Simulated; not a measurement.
CsPbBr$_{3}$ (cubic perovskite), relaxed and computed with several functionals (plane waves, PAW).

```csv
functional,a (Å),gap (eV),B₀ by P(V) fit (GPa)
LDA,5.764,1.15,25.3
PBEsol,___,___,___
r²SCAN,5.934,2.03,21.0
HSE06,5.971,2.34,19.8
PBE,5.999,1.78,18.4
```

### Question
Some entries are withheld; supply them.

### Answer

- PBEsol, a (Å): 5.866
- PBEsol, gap (eV): 1.42
- PBEsol, B₀ by P(V) fit (GPa): 21.4

Not the usual ambient phase: CsPbBr3, cubic perovskite. All cells were relaxed under the symmetry of their starts (and spin orders); stability against distortions was not tested throughout. Scalar-relativistic: spin–orbit coupling is off unless named, which matters more the heavier the elements.

Potentials: the later of the program's two PAW sets.

The program is a plane-wave DFT code.
